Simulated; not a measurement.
The relaxed structure here is a generated cell of Ag: the first start was made by placing the elements on the sites of a structure type, and the end was not matched to a known phase here, so it may be hypothetical. Known forms of Ag include space group No. 225.

The end point of a relaxation of Ag. Space group Fd-3m (No. 227), diamond type. All values below come from PBEsol (plane waves to 420 eV, PAW, scalar-relativistic).

```xyz
2
Lattice="0.0000 3.0196 3.0196 3.0196 0.0000 3.0196 3.0196 3.0196 0.0000" Properties=species:S:1:pos:R:3 pbc="T T T"
Ag     4.5295     4.5295     4.5295
Ag     3.0196     3.0196     3.0196
```

```yaml
volume_per_atom: 27.53 Å³
density: 6.51 g/cm³
band_gap: zero (metallic)
Density of states at the Fermi level: about 0.34 states/eV/atom (0.05 eV Fermi–Dirac broadening, 13×13×13 k-mesh)
shortest_distances: Ag–Ag 2.62 Å
k-mesh: 13×13×13
```

No spin polarisation in the result.

The run could not lower the symmetry of its start; a shaken copy of this end point relaxes with PBEsol to Fm-3m (No. 225), 0.99 eV/atom lower.
